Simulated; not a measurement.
An unnamed-code run. Input:

Unnamed-code input:
```yaml
crystal:
  lattice:
    - [4.1328073664, 2.3860774455, 3.5056820658]
    - [-4.1328073664, 2.3860774455, 3.5056820658]
    - [0.0, -4.772154891, 3.5056820658]
  atoms:
    - { symbol: I, position: [0.5029993934, 0.0065145978, 0.5029993934] }
    - { symbol: I, position: [0.5029993934, 0.5029993934, 0.0065145978] }
    - { symbol: I, position: [0.0065145978, 0.5029993934, 0.5029993934] }
    - { symbol: Cs, position: [0.0085574678, 0.0085574678, 0.0085574678] }
    - { symbol: Ge, position: [0.5409591475, 0.5409591475, 0.5409591475] }
kpoints:
  mp_grid: { grid: [5, 5, 5] }
basis: { xc_grid: 2 }
hamiltonian:
  xc: pbesol
  pseudopotentials: { kind: paw }
scf:
  occupations: { method: gaussian, width: 0.01 }
relax:
  f_tol: 0.002
  max_steps: 60
  cell: { stress_tol: 0.004 }
output: { eigenvalues: true }
```

Output (shortened):

```
Relaxation: its limit of steps is 60 (relax.max_steps)
Pseudopotentials: kind: paw
Pseudopotential: I, paw, valence charge 17
Pseudopotential: Cs, paw, valence charge 9
Pseudopotential: Ge, paw, valence charge 14
Functional definition: PBEsol
Crystal: 5 atoms, lattice volume = 207.421 Å³
Basis set: ecut = 420 eV, 4013 PW (Γ), exchange–correlation on 80×80×80 points (8 copies of the dense FFT grid, shifted against one another)
Bands: 45, of which v1, the nominal top of the filled ones, is band 37 counted from 1 (36 counted from 0)
Symmetry: 6 space group operations
Space group: R3m (ITA 160), of the structure as read, at distance tolerance 5.9e-5 Å
k-points: 19 of 125 (time reversal used)
PAW frozen core: I, regenerated for the run's functional, and the local potential with it
PAW frozen core: Cs, regenerated for the run's functional, and the local potential with it
PAW frozen core: Ge, regenerated for the run's functional, and the local potential with it
Initial wavefunctions: pseudopotential atomic-orbital guess
Eigensolver: davidson
Functional: x = pbesol(κ = 0.804, μ = 0.12345679012345678), c = pbesol(β = 0.046)
all-band conjugate gradients solve this SCF's bands
SCF 1 converged in 7 iterations: F = -32140.363852 eV  dr2 = 7.03e-8
relax step   1: F+E_penalty+E_count = -32140.36385219 eV  Δ(F+E_penalty+E_count) = +0.000e0 eV  max|allowed force component| = 1.705e-1 eV/Å  Δτ_max = 0.0000 Å  P = -0.249 GPa  Ω = 207.421 Å³  (7 SCF iters, dr2 threshold 1.00e-7 eV, accepted)
density extrapolation: transplant  |δρ|_rms = 1.698e-2 e/Å³  SAD shift = 9.043e-2 e/Å³
Crystal: 5 atoms, lattice volume = 205.866 Å³
Basis set: ecut = 420 eV, 3995 PW (Γ), exchange–correlation on 80×80×80 points (8 copies of the dense FFT grid, shifted against one another)
Initial density: handed on by an earlier stage of this run
Initial wavefunctions: those handed on with the density
SCF 2 converged in 5 iterations: F = -32140.370616 eV  dr2 = 2.34e-7
relax step   2: F+E_penalty+E_count = -32140.37061559 eV  Δ(F+E_penalty+E_count) = -6.763e-3 eV  max|allowed force component| = 1.408e-1 eV/Å  Δτ_max = 0.0292 Å  P = -0.152 GPa  Ω = 205.866 Å³  energy of the carried Pulay correction = +1.512e-4 eV  (5 SCF …
density extrapolation: transplant  |δρ|_rms = 1.701e-2 e/Å³  SAD shift = 3.663e-1 e/Å³
Crystal: 5 atoms, lattice volume = 200.039 Å³
Basis set: ecut = 420 eV, 3899 PW (Γ), exchange–correlation on 80×80×80 points (8 copies of the dense FFT grid, shifted against one another)
SCF 3 converged in 7 iterations: F = -32140.379424 eV  dr2 = 2.24e-8
relax step   3: F+E_penalty+E_count = -32140.37942377 eV  Δ(F+E_penalty+E_count) = -8.808e-3 eV  max|allowed force component| = 8.856e-2 eV/Å  Δτ_max = 0.1240 Å  P = -0.100 GPa  Ω = 200.039 Å³  energy of the carried Pulay correction = +7.279e-4 eV  (7 SCF …
density extrapolation: transplant  |δρ|_rms = 1.677e-2 e/Å³  SAD shift = 8.248e-2 e/Å³
Crystal: 5 atoms, lattice volume = 198.937 Å³
SCF 4 converged in 5 iterations: F = -32140.384427 eV  dr2 = 2.28e-7
relax step   4: F+E_penalty+E_count = -32140.38442665 eV  Δ(F+E_penalty+E_count) = -5.003e-3 eV  max|allowed force component| = 1.418e-2 eV/Å  Δτ_max = 0.0291 Å  P = +0.071 GPa  Ω = 198.937 Å³  energy of the carried Pulay correction = +8.389e-4 eV  (5 SCF …
density extrapolation: transplant  |δρ|_rms = 1.686e-2 e/Å³  SAD shift = 2.563e-2 e/Å³
Crystal: 5 atoms, lattice volume = 199.791 Å³
SCF 5 converged in 5 iterations: F = -32140.385007 eV  dr2 = 2.12e-8
relax step   5: F+E_penalty+E_count = -32140.38500676 eV  Δ(F+E_penalty+E_count) = -5.801e-4 eV  max|allowed force component| = 1.000e-2 eV/Å  Δτ_max = 0.0083 Å  P = +0.005 GPa  Ω = 199.791 Å³  energy of the carried Pulay correction = +7.529e-4 eV  (5 SCF …
density extrapolation: transplant  |δρ|_rms = 1.685e-2 e/Å³  SAD shift = 2.088e-2 e/Å³
Crystal: 5 atoms, lattice volume = 199.970 Å³
Basis set: ecut = 420 eV, 3893 PW (Γ), exchange–correlation on 80×80×80 points (8 copies of the dense FFT grid, shifted against one another)
SCF 6 converged in 6 iterations: F = -32140.385305 eV  dr2 = 3.88e-9
relax step   6: F+E_penalty+E_count = -32140.38530545 eV  Δ(F+E_penalty+E_count) = -2.987e-4 eV  max|allowed force component| = 4.829e-3 eV/Å  Δτ_max = 0.0072 Å  P = -0.005 GPa  Ω = 199.970 Å³  energy of the carried Pulay correction = +7.350e-4 eV  (6 SCF …
density extrapolation: transplant  |δρ|_rms = 1.685e-2 e/Å³  SAD shift = 5.692e-3 e/Å³
Crystal: 5 atoms, lattice volume = 199.902 Å³
SCF 7 converged in 6 iterations: F = -32140.385347 eV  dr2 = 9.50e-10
relax step   7: F+E_penalty+E_count = -32140.38534729 eV  Δ(F+E_penalty+E_count) = -4.183e-5 eV  max|allowed force component| = 3.080e-3 eV/Å  Δτ_max = 0.0045 Å  P = -0.003 GPa  Ω = 199.902 Å³  energy of the carried Pulay correction = +7.417e-4 eV  (6 SCF …
density extrapolation: transplant  |δρ|_rms = 1.685e-2 e/Å³  SAD shift = 3.652e-3 e/Å³
Crystal: 5 atoms, lattice volume = 199.875 Å³
SCF 8 converged in 7 iterations: F = -32140.385362 eV  dr2 = 4.81e-11
relax step   8: F+E_penalty+E_count = -32140.38536173 eV  Δ(F+E_penalty+E_count) = -1.445e-5 eV  max|allowed force component| = 9.977e-4 eV/Å  Δτ_max = 0.0044 Å  P = -0.001 GPa  Ω = 199.875 Å³  energy of the carried Pulay correction = +7.444e-4 eV  (7 SCF …
density extrapolation: transplant  |δρ|_rms = 1.685e-2 e/Å³  SAD shift = 1.872e-3 e/Å³
Crystal: 5 atoms, lattice volume = 199.852 Å³
SCF 9 converged in 9 iterations: F = -32140.385366 eV  dr2 = 4.69e-14
relax step   9: F+E_penalty+E_count = -32140.38536557 eV  Δ(F+E_penalty+E_count) = -3.831e-6 eV  max|allowed force component| = 6.571e-5 eV/Å  Δτ_max = 0.0022 Å  P = +0.000 GPa  Ω = 199.852 Å³  energy of the carried Pulay correction = +7.468e-4 eV  (9 SCF iters, accepted)
Crystal: 5 atoms, lattice volume = 199.852 Å³
Initial wavefunctions: pseudopotential atomic-orbital guess (no wavefunctions were taken with the density)
SCF 10 converged in 7 iterations: F = -32140.384590 eV  dr2 = 1.25e-13
relax step  10: F+E_penalty+E_count = -32140.38459018 eV  Δ(F+E_penalty+E_count) = +7.754e-4 eV  max|allowed force component| = 6.438e-5 eV/Å  Δτ_max = 0.0000 Å  P = +0.001 GPa  Ω = 199.852 Å³  stress off target by 8.70e-4 GPa  SCF on the basis re-selected at …
SCF converged after 7 iterations
Free energy (F): -32140.384590 eV
Harris-Foulkes:  -32140.384590 eV  (|F-HF|=1.46e-11)
Internal energy: -32140.384590 eV  (E = F + TS)
E sigma→0 (E₀):  -32140.384590 eV
Fermi energy:    6.045356 eV
--- Per-component energies (eV) ---
  E_band       = -1387.357154
  E_kinetic    = 819.437373
  E_local      = -9829.598598  (includes V_loc(G=0)·N_el)
  E_nonlocal   = 179.479926
  E_hartree    = 4796.950653
  E_xc         = -629.004300
  E_vxc        = -575.704542  (∫ρ·V_xc dr)
  E_paw        = -21166.278667  (= ΣΔE_a)
  E_vpaw       = -1574.872892  (= ΣTr[D̂ρ^β])
  E_aug_tail   = 0.000287  (compensation charges beyond the density's cutoff)
  E_ewald      = -6313.669787
  E_core_change = 2.298522  (= ΣΔE_core)
  E_smearing   =  0.000000  (= −TS)
  E_closure    = 0.000000  (closes the sum)
  Σ components = -32140.384590   (vs F -32140.384590, Δ=0.00e0)
--- Forces (eV/Å), atoms counted from 1 ---
  atom   1  I     -0.00005575     0.00003219     0.00000422
  atom   2  I      0.00000000    -0.00006438     0.00000422
  atom   3  I      0.00005575     0.00003219     0.00000422
  atom   4  Cs     0.00000000     0.00000000    -0.00001048
  atom   5  Ge     0.00000000     0.00000000    -0.00000209
  max |Σ_I F_I| component: 1.04e-7 eV/Å
--- Stress (GPa, compression-positive) ---
        0.000870       0.000000       0.000000
        0.000000       0.000870       0.000000
        0.000000       0.000000       0.000774
  P = ⅓ Tr σ = 0.0008 GPa (0.008 kbar)
  The stress holds the Pulay correction. Without it, at fixed plane waves, as pw.x and ABINIT print it: P = -0.0151 GPa
  The stress includes an estimate of the error left by incomplete SCF convergence (largest component  0.0000 GPa; it does not cover the PAW one-centre terms).
--- Band table (eV; the first three rows and the last of 19) ---
  k-point 0: bands = ["-38.9751", "-38.9743", "-38.9743", "-38.9284", "-38.9280", "-38.9280", "-38.9268", "-38.9268", "-38.9264", "-38.7986", "-38.7986", "-38.7986", "-38.7977", "-38.7977", "-38.7971", "-19.1292", "-19.1292", "-19.1179", "-19.1179", …
  k-point 1: bands = ["-38.9750", "-38.9744", "-38.9743", "-38.9283", "-38.9280", "-38.9279", "-38.9269", "-38.9269", "-38.9265", "-38.7986", "-38.7986", "-38.7986", "-38.7977", "-38.7977", "-38.7972", "-19.1292", "-19.1292", "-19.1179", "-19.1179", …
  k-point 2: bands = ["-38.9748", "-38.9745", "-38.9743", "-38.9282", "-38.9278", "-38.9276", "-38.9272", "-38.9270", "-38.9266", "-38.7986", "-38.7986", "-38.7986", "-38.7977", "-38.7975", "-38.7973", "-19.1292", "-19.1291", "-19.1180", "-19.1179", …
  k-point 18: bands = ["-38.9746", "-38.9745", "-38.9745", "-38.9278", "-38.9277", "-38.9277", "-38.9272", "-38.9271", "-38.9270", "-38.7987", "-38.7985", "-38.7985", "-38.7975", "-38.7975", "-38.7975", "-19.1290", "-19.1290", "-19.1180", "-19.1180", …
  band table: 45 of 45 bands, residual norms ≤ 1.0e-3 eV
--- Relaxed structure (9 steps of the walk, 9 accepted, 1 SCFs on fresh bases) ---
  F+E_penalty+E_count = -32140.38459018 eV   max|allowed force component| = 6.438e-5 eV/Å   (the final SCF, on the basis selected at the relaxed cell)
to start a new deck from the relaxed geometry:
  cell:  # Å, volume = 199.8521 Å³
    - [4.122923099360216, 2.3803707612637472, 3.393967618463073]
    - [-4.122923099360216, 2.3803707612637472, 3.393967618463073]
    - [-1.5396373089514982e-17, -4.7607415225274945, 3.393967618463073]
  atoms:
    - { symbol: I, position: [0.5081949937573966, 0.009202082597636163, 0.5081949937573966] }
    - { symbol: I, position: [0.5081949937573966, 0.5081949937573966, 0.009202082597636052] }
    - { symbol: I, position: [0.009202082597636163, 0.5081949937573966, 0.5081949937573966] }
    - { symbol: Cs, position: [0.009639488963049938, 0.009639488963049938, 0.009639488963049938] }
    - { symbol: Ge, position: [0.5267984408245207, 0.5267984408245207, 0.5267984408245207] }
```

Cost: very roughly 2.1 core-minutes on shared cores.

The workflow started from an entry of the Crystallography Open Database (COD, 293 K). Whether it is the stable phase at ambient conditions was not checked. Symmetry was held in the PBEsol relaxation; whether a distortion lowers the energy is not shown. Scalar-relativistic: spin–orbit coupling is off unless named, which matters more the heavier the elements.

Potentials: the later of the program's two PAW sets.

The unnamed code is a plane-wave DFT program.
